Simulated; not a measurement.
Values for one crystal, relaxed and computed with PBE (plane waves, PAW); other levels are named.

| Property | Value |
|---|---|
| Volume per atom | 12.62 Å³ |
| Band gap | 0.44 eV (indirect) |
| Formation energy from the elements (no fitted shifts) | -1.14 eV/atom |
| Electron effective mass | 1.7, 1.7, 1.9 mₑ (principal values) |
| Valence-band maximum | at L |
| Conduction-band minimum | at T |
| Hole effective mass | 0.31, 0.93, 1.7 mₑ (principal values) |

Question: Which of these materials gives this?
(A) FeBiO3, R-3 (Bi on 6c, Fe on 3a, Fe on 3b, O on 18f)
(B) La2O3, La2O3 or Ni2Al3 type
(C) HfO2, P2_1/c (Hf on 4e, O on 4e, O on 4e)
(D) HfO2, Pca2_1 (Hf on 4a, O on 4a, O on 4a)

Answer: A, FeBiO3, R-3 (Bi on 6c, Fe on 3a, Fe on 3b, O on 18f)

The start of the workflow was typed in or built on a structure type; neither database checked (COD, Materials Project) lists it. It is not the phase usual at ambient conditions (space group No. 161). The cell was relaxed with PBE under the symmetry of its start, as lowered by the spin order; whether a distortion lowers the energy is not shown. The final state is antiferromagnetic, chosen from 3 collinear starts compared on coarse meshes (ties went to the first, and starts can fall back to one state), not a proven ground state. The volume moved by 16 % from the start of the relaxation. No Hubbard U is applied. The references are the lowest solids computed at this level, not always the standard phases (solids in place of the gases). Scalar-relativistic: spin–orbit coupling is off unless named, which matters more the heavier the elements.

Potentials: the earlier of the program's two PAW sets.
